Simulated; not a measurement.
BiIO:
```yaml
crystal:
  lattice:
    - [4.03186, 0.00000, 0.00000]
    - [0.00000, 4.03186, 0.00000]
    - [0.00000, 0.00000, 10.36048]
  atoms:
    - { symbol: Bi, position: [0.50000, 0.00000, 0.11939] }
    - { symbol: Bi, position: [0.00000, 0.50000, 0.88061] }
    - { symbol: O, position: [0.50000, 0.50000, 0.00000] }
    - { symbol: O, position: [0.00000, 0.00000, 0.00000] }
    - { symbol: I, position: [0.50000, 0.00000, 0.69954] }
    - { symbol: I, position: [0.00000, 0.50000, 0.30046] }
```

Relaxed with PBE. Special points in fractions of this cell's reciprocal vectors: Γ (0.000, 0.000, 0.000); X (0.000, 0.500, 0.000); M (0.500, 0.500, 0.000); Z (0.000, 0.000, 0.500); R (0.000, 0.500, 0.500); A (0.500, 0.500, 0.500).

Task: List the band energies nearest the valence-band maximum at these points for the unnamed program at the PBE level (PAW).

Result: In eV from the valence-band maximum; about four levels below and three above (degenerate sets whole), none deeper than 8.9 eV; points with the same levels are listed once.

```csv
k,below,above
Γ,-0.61 -0.61 -0.42 -0.42,1.50 2.38 3.98 3.98
X,-0.83 -0.83 -0.01 -0.01,3.76 3.76 4.06 4.06
M,-1.53 -1.53 -0.80 -0.80,2.40 2.40 3.95 3.95
Z,-0.66 -0.66 -0.36 -0.36,1.51 2.12 3.93 3.93
R,-0.86 -0.86 -0.01 -0.01,3.71 3.71 4.06 4.06
A,-1.53 -1.53 -0.83 -0.83,2.58 2.58 4.00 4.00
```

Space group P4/nmm. The workflow started from an entry of the Crystallography Open Database (COD, 295 K). Whether it is the stable phase at ambient conditions was not checked. Symmetry was held in the PBE relaxation; whether a distortion lowers the energy is not shown. The volume lies over 15 % above that of the usual cell of this phase: another minimum, or an error of the functional. A crystal of weakly bound layers computed without a dispersion correction: the cell and the soft elastic constants depend strongly on that. Scalar-relativistic: spin–orbit coupling is off unless named, which matters more the heavier the elements.

Potentials: the later of the program's two PAW sets.
